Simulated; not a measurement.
Values for one crystal, relaxed and computed with an electronic-structure code at the PBEsol level (PAW); other levels are named.

| Quantity | Value |
|---|---|
| Volume per atom | 11.24 Å³ |
| Electronic character | metallic (no gap) |
| Pressure derivative B′ | 2.8 |
| Highest zone-centre frequency | 760 cm⁻¹ |
| Zone-centre stability | no imaginary mode at Γ |
| Bulk modulus (Birch–Murnaghan fit) | 130 GPa |
| Density of states at the Fermi level | 0.28 states/eV per atom (mean over ±0.08 eV) |

Question: Which of these materials gives this?
A) SiC, rock salt
B) Si2BN, R3m (B on 3a, N on 3a, Si on 3a, Si on 3a)
C) SiGe, NiAs type
D) Si2W, Fddd (Si on 16f, W on 8a)

Answer: B, Si2BN, R3m (B on 3a, N on 3a, Si on 3a, Si on 3a)

The start of the workflow was typed in or built on a structure type; neither database checked (COD, Materials Project) lists it. Its standing as an ambient phase is unchecked. The cell was relaxed with PBEsol under the symmetry of its start. As this level gives no gap, phonon frequencies hold no LO–TO term and depend on the k-mesh and smearing (Fermi–Dirac, 0.1 eV here).

Potentials: the earlier of the program's two PAW sets. The files were generated under PBE; for other functionals the program regenerates the frozen cores, and for LDA and PBEsol the local potential too.
